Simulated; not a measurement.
YN (rock salt)

```yaml
crystal:
  lattice:
    - [0.00000, 4.85616, 4.85616]
    - [2.42808, 0.00000, 2.42808]
    - [2.42808, 2.42808, 0.00000]
  atoms:
    - { symbol: Y, position: [0.00000, 0.00000, 0.00000] }
    - { symbol: Y, position: [0.50000, 0.00000, 0.00000] }
    - { symbol: N, position: [0.25000, 0.50000, 0.50000] }
    - { symbol: N, position: [0.75000, 0.50000, 0.50000] }
```

The atoms are displaced by Q × the pattern below (from a DFPT mode at L = (0.5, 0.0, 0.0), largest move 1; Q in Å), at fixed cell. It is one choice among 2 degenerate patterns. (q is in reciprocal vectors of the primitive cell; the cell shown is doubled to hold the pattern.)

| atom | x | y | z |
|---|---|---|---|
| N3 | -0.285 | 0.520 | -0.805 |
| N4 | 0.285 | -0.520 | 0.805 |

Atoms not listed stay in place.

Computed with PBEsol (plane waves to 420 eV, PAW, scalar-relativistic). k mesh 6×12×12 (Γ-centred), Fermi-Dirac smearing 0.05 eV. E stands for the smeared free energy. The relaxation of YN began in P3_121 and ended in this group. YN is run without spin polarisation. YN was relaxed with its symmetry unable to fall. The zero of ΔE is the undisplaced structure.

```csv
Q (Å),ΔE (meV/cell)
-0.1000,withheld
-0.0833,52.2
-0.0667,33.4
-0.0500,18.8
-0.0333,8.3
-0.0167,2.1
0.0000,0.0
0.0167,2.1
0.0333,8.3
0.0500,18.8
0.0667,33.4
0.0833,52.2
0.1000,withheld
```

Q: Fit an even polynomial form (powers 2, 4) to the given rows and predict ΔE at Q = 0.1000.

A: Least squares on the 11 given rows: ΔE = (7498)·Q² + (3517)·Q⁴, in meV/cell with Q in Å; root-mean-square residual 0.02 meV/cell. At 0.1000 the fit gives 75.3 meV/cell; the calculation gives 75.2 meV/cell, so the extrapolation is off by 0.1 (+0.1 %). The quadratic term alone would give 75.0 meV/cell.

(A displaced cell: forces are minus the slopes of the energy, force constants its curvatures, and phonons follow from these.)
